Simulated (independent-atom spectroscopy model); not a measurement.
Calculated for a thin film: kinematic factor at the mean atomic weight, Rutherford cross section in the laboratory frame with L'Ecuyer screening, area = atoms × cross section. Energy loss, isotope splitting and nuclear resonances are left out, resolution is ideal, and atoms about as light as the ion give no peak. Conditions: 0.2 MeV ¹H ions, scattering angle 170°.

Q: Which composition gives this spectrum?

```
energy (keV)  relative intensity
       172.4                52.7
       184.0               100.0
       186.8                80.5
```

In this model the signal per atom, relative to the largest, is 0.218 for the peak at 172.4, 0.621 for the peak at 184.0, 1.00 for the peak at 186.8.

A. Ti₂Al₃Ni
B. TiAlNi₆
C. Ti₆Al₁₆Ni₇
D. Ti₃AlNi₁₂

A: A. Assignments: 172.4 Al, 184.0 Ti, 186.8 Ni. Intensity over signal per atom gives Al 52.7/0.218 ≈ 240, Ti 100.0/0.621 ≈ 160, Ni 80.5/1.00 ≈ 81, in the ratio 3 : 2 : 1.
